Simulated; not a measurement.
FeTe$_{2}$:
```
FeTe2
1.0
    5.17059     0.00000     0.00000
    0.00000     6.16083     0.00000
    0.00000     0.00000     3.83647
Fe Te
2 4
Direct
  0.00000   0.00000   0.00000
  0.50000   0.50000   0.50000
  0.22820   0.36058   0.00000
  0.77180   0.63942   0.00000
  0.72820   0.13942   0.50000
  0.27180   0.86058   0.50000
```

Relaxed with PBEsol. The unnamed program at the PBEsol level (PAW) gives a gap of 0.02 eV.

Question: What gap does HSE06 give on the same cell (PAW)?

Answer: 1.08 eV, 1.06 eV more. The hybrid was solved on a coarser mesh and at special points; the gap given is the minimum over both.

Cost on shared cores: the PBEsol run (SCF on a 6×5×7 mesh, then bands and DOS) about 3 core-minutes (a rough figure), the HSE06 run (SCF on 3×3×4, then a few points) about 2.5 core-minutes (a rough figure); the tasks are unlike.

Space group Pnnm. The workflow started from a Materials Project entry (that database holds measured and hypothetical structures alike); the Crystallography Open Database files this formula in space group No. 58, but the cells were not matched. Its standing as an ambient phase is unchecked. Symmetry was held in the PBEsol relaxation; its stability against distortions is not shown here. No spin polarisation was allowed. Scalar-relativistic: spin–orbit coupling is off unless named, which matters more the heavier the elements.

Potentials: the later of the program's two PAW sets.
